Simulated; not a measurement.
AlCuSnS₄ in space group Imma (No. 74; Pearson symbol oI28) under volume change, plane-wave PAW LDA, shape and atoms relaxed at each volume.

| V (Å³/atom) | E − E(relaxed) (meV/atom) | P (GPa) | gap on the k-mesh (eV) |
|---|---|---|---|
| 16.528 | 52.2 | 11.19 | 0.74 |
| 17.073 | 21.8 | 6.81 | 0.71 |
| 17.618 | 5.1 | 3.12 | 0.67 |
| 18.162 | 0.0 | 0.00 | 0.62 |
| 18.707 | 4.6 | -2.63 | 0.56 |
| 19.252 | 17.4 | -4.84 | 0.50 |
| 19.797 | 37.1 | -6.68 | 0.43 |

Task: What does a third-order Birch–Murnaghan fit give for V₀, B₀ and B′?

Result: V₀ = 18.16 Å³/atom, B₀ = 95.0 GPa, B′ = 4.7.

Task: How does the gap respond to pressure near equilibrium?

Result: dE_g/d ln V ≈ -1.8 eV, so dE_g/dP = −(dE_g/d ln V)/B₀ ≈ 19 meV/GPa (for the gap sampled on this mesh).

The first step of the workflow began from a Materials Project structure, measured or hypothetical; the Crystallography Open Database copy checked does not list it. Whether it is the stable phase at ambient conditions was not checked. Symmetry was held in the LDA relaxation; whether a distortion lowers the energy is not shown. No spin polarisation was allowed. Scalar-relativistic: spin–orbit coupling is off unless named, which matters more the heavier the elements.

Potentials: the later of the program's two PAW sets.
